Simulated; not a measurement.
The relaxed structure here is a generated cell of Fe2O3: the first start was made by a random draw of sites in a space group, and the end was not matched to a known phase here, so it may be hypothetical. Known forms of Fe2O3 include space group No. 167.

One stationary structure of Fe₂O₃. Space group Pm-3m (No. 221). Computed with r2SCAN (plane waves to 500 eV, PAW, scalar-relativistic).

```cif
data_Fe4O6
_chemical_formula_sum 'Fe4 O6'
_space_group_name_H-M_alt 'Pm-3m'
_space_group_IT_number 221
_space_group_name_Hall '-P 4 2 3'
_cell_length_a 4.84783
_cell_length_b 4.84783
_cell_length_c 4.84783
_cell_angle_alpha 90.000
_cell_angle_beta 90.000
_cell_angle_gamma 90.000
loop_
_atom_site_label
_atom_site_type_symbol
_atom_site_symmetry_multiplicity
_atom_site_Wyckoff_symbol
_atom_site_fract_x
_atom_site_fract_y
_atom_site_fract_z
_atom_site_occupancy
Fe1 Fe 3 d 0.00000 0.00000 0.50000 1
Fe2 Fe 1 a 0.00000 0.00000 0.00000 1
O1 O 6 f 0.13906 0.50000 0.50000 1
```

**Question.** Give the magnetic moment at the level r2SCAN.

**Answer.** Net 1.62 μB/atom, ferromagnetic.

The relaxed cell holds bonded O–O pairs (1.35 Å). Spin state reached: ferromagnetic (net 1.62 μB/atom), from parallel starting moments; other spin orders were not run from this start. r2SCAN tends to overstate moments in metals. Real Fe2O3 is an antiferromagnetic insulator. The d or f electrons are treated with no Hubbard U. A magnetic insulating state can be missed without it.

The run could not lose the symmetry of its start: the end is stationary, and may be a saddle point rather than a minimum.
